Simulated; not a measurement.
W$_{3}$N:
```
CELL_PARAMETERS angstrom
      0.00000     3.03452     3.03452
      3.03452     0.00000     3.03452
      3.03452     3.03452     0.00000
ATOMIC_POSITIONS crystal
  N  0.00000 0.00000 0.00000
  W  0.50000 0.50000 0.50000
  W  0.25000 0.25000 0.25000
  W  0.75000 0.75000 0.75000
```

Relaxed with PBEsol. Special points in fractions of this cell's reciprocal vectors: Γ (0.000, 0.000, 0.000); X (0.500, 0.000, 0.500); U (0.625, 0.250, 0.625); K (0.375, 0.375, 0.750); L (0.500, 0.500, 0.500); W (0.500, 0.250, 0.750).

**Question.** List the band energies nearest the Fermi level at these points for the unnamed program at the PBEsol with spin–orbit coupling level (PAW).

**Answer.** In eV from the Fermi level; about four levels below and three above (degenerate sets whole), none deeper than 8.9 eV; points with the same levels are listed once.

| k | below | above |
|---|---|---|
| Γ | -1.85 -1.85 -1.85 -1.85 | 1.07 1.07 1.42 1.42 1.42 1.42 |
| X | -1.08 -1.08 -0.40 -0.40 | 0.18 0.18 0.66 0.66 |
| U | -0.32 -0.32 -0.05 -0.05 | 0.45 0.45 0.73 0.73 |
| L | -0.09 -0.09 -0.02 -0.02 | 0.41 0.41 0.43 0.43 |
| W | -1.28 -1.28 -1.06 -1.06 | 0.59 0.59 0.63 0.63 |

Space group Fm-3m. The cell is a constructed one: a structure type filled with these elements; neither database checked (COD, Materials Project) lists it. Whether it is the stable phase at ambient conditions was not checked. Symmetry was held in the PBEsol relaxation. At this level the phase is dynamically unstable (imaginary phonons). No spin polarisation was allowed. With an odd number of electrons in the cell and no spin polarisation, the count alone makes it a metal.

Potentials: the earlier of the program's two PAW sets. The files were generated under PBE; for other functionals the program regenerates the frozen cores, and for LDA and PBEsol the local potential too.
